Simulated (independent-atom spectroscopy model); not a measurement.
**Electron mean free paths of GdSe**

Material: GdSe, density 8.163 g/cm³ (from a cell in the Crystallography Open Database). Calculated: TPP-2M for λ, Dirac partial waves of free atoms for elastic scattering, and the effective attenuation length L = λ(1 − 0.738 ω), ω being the single-scattering albedo. The TPP-2M gap parameter is set to 0, which shortens the paths if the solid is an insulator. Both formulas are extrapolated above 2 keV.

Input settings:

```yaml
task: "transport"
elements: ["Gd", "Se"]
counts: [1, 1]
density: 8.163   # g/cm^3
electron_energy: [100.0, 102.0, 500.0, 700.0, 1000.0, 2000.0, 4460.0, 8000.0]   # eV
valence_electrons: 15
tpp_gap_parameter: 0.0   # eV
```

TPP-2M valence count per formula unit: 15; free-electron plasmon energy 20.7 eV.

```tsv
energy (eV)	inelastic λ (nm)	elastic (nm)	transport (nm)	albedo	attenuation length (nm)
100	0.490	0.276	1.57	0.237	0.404
102	0.492	0.279	1.57	0.238	0.405
500	1.11	0.638	2.38	0.318	0.850
700	1.41	0.753	3.17	0.307	1.09
1000	1.83	0.904	4.54	0.287	1.44
2000	3.12	1.31	10.3	0.232	2.58
4460	5.95	2.08	30.5	0.163	5.23
8000	9.67	2.97	71.4	0.119	8.82
```
